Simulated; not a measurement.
In plane-wave PAW r²SCAN, AlN in the rock salt structure (Fm-3m) relaxes to a = 4.038 Å. N has 6 nearest neighbours from 2.02 Å (octahedral); Al has 6 nearest neighbours from 2.02 Å (octahedral). Against the elements it lies at -1455 meV/atom, with no fitted shifts.

It is gapped at this level: 5.52 eV (indirect). The valence maximum lies at Γ and the conduction minimum at X (3 equivalent valleys). The electron mass is 0.34, 0.34, 0.57 mₑ (principal values).

An equation-of-state fit gives a bulk modulus of 2760 kbar. The relaxed-ion elastic constants in GPa are C11 = 467, C12 = 181, C44 = 339. The elastic constants imply a Debye temperature near 1230 K.

This is a known high-pressure phase of the composition, computed here at zero pressure and temperature. The r²SCAN relaxation kept the symmetry of its start; its stability against distortions is not shown here. The references are the lowest solids computed at this level, not always the standard phases (solids in place of the gases).

Potentials: the later of the program's two PAW sets.
